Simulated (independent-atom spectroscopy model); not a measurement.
Calculated by the mixture rule from the Elam, Ravel and Sieber tables (narrow beam). Densities come from database cells, mostly DFT-relaxed, and some compounds are hypothetical. Photon energy 356 keV.

Question: Order these materials by narrow-beam half-value layer (mm), smallest first.
A. NdRe₂ (14.669 g/cm³)
B. KTbS₂ (4.196 g/cm³)
C. Pr₄Bi₃ (8.519 g/cm³)
D. Nd₂Sb (7.609 g/cm³)
E. Tb₅Sb₃ (8.676 g/cm³)
F. CeSi₂Ru (6.676 g/cm³)

Answer: A (2.14), C (3.49), E (4.70), D (5.82), F (7.77), B (10.8).
